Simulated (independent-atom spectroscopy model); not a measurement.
**X-ray fluorescence of YMn₄Al₈**

Material: YMn₄Al₈, density 4.298 g/cm³ (from a DFT-relaxed cell). Calculated with the Sherman equation for a thick sample under monochromatic light: primary fluorescence only, ideal detector. Only a fixed set of main lines is modelled (Kα, Kβ; from Sc Lℓ, Lη, Lα, Lβ1-4,6,15, Lγ1-3; from Gd Mα and Mβ, which are rough), and Siegbahn partners within 80 eV are merged at their weighted mean. Lines under 1 keV or 0.3 % are left out.

Conditions: 40 keV photons, incidence 45°, take-off 45° from the surface.

```
energy (keV)  assignment  relative intensity  depth (μm)
       5.895    Mn Kα1,2                 8.0          12
       6.490    Mn Kβ1,3                 1.4          16
      14.933     Y Kα1,2               100.0          52
      16.734     Y Kβ1,3                21.3          68
      17.013       Y Kβ2                 3.0          71
```

The depth is the 1/e sampling depth of each line in this geometry.

Question: How do the shares of the listed intensity compare with the atomic fractions?

Answer: Y: 93.0 % of the intensity, 7.7 % of the atoms; Mn: 7.0 % of the intensity, 30.8 % of the atoms. Excitation, fluorescence yield and absorption in the matrix differ from line to line. No peak is listed for Al (not excited, outside the range or under the cut).
